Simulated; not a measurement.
Polymorphs of Ba, each relaxed with r²SCAN (plane waves, PAW):

A: fcc (Cu type) (Fm-3m), a = b = c = 6.4520 Å, α = β = γ = 90.00°

B: nearly bcc (W type) (Fmmm), a = 5.0743 Å, b = 7.1510 Å, c = 7.1777 Å, α = β = γ = 90.00°

C: simple hexagonal (P6/mmm), a = 4.2885 Å, b = 4.2885 Å, c = 3.8962 Å, α = 90.00°, β = 90.00°, γ = 120.00°

D: diamond (Fd-3m), a = 7.564 Å, b = 7.564 Å, c = 7.564 Å, α = 90.00°, β = 90.00°, γ = 90.00°

Question: Order them by energy per atom at 0 K (lowest first) at the level r²SCAN.

Answer: B (+0 meV/atom), A (+35 meV/atom), C (+140 meV/atom), D (+860 meV/atom)

Typed or built starts, not in the databases checked: D. Not the usual ambient phase: A; C; D. Unstable at this level: A; C; D. All cells were relaxed under the symmetry of their starts (and spin orders); stability against distortions was not tested throughout. Scalar-relativistic: spin–orbit coupling is off unless named, which matters more the heavier the elements.

Energies hold the estimated change up to a 700 eV cutoff; steps of a few meV lie near the error of the meshes.

Potentials: the later of the program's two PAW sets.
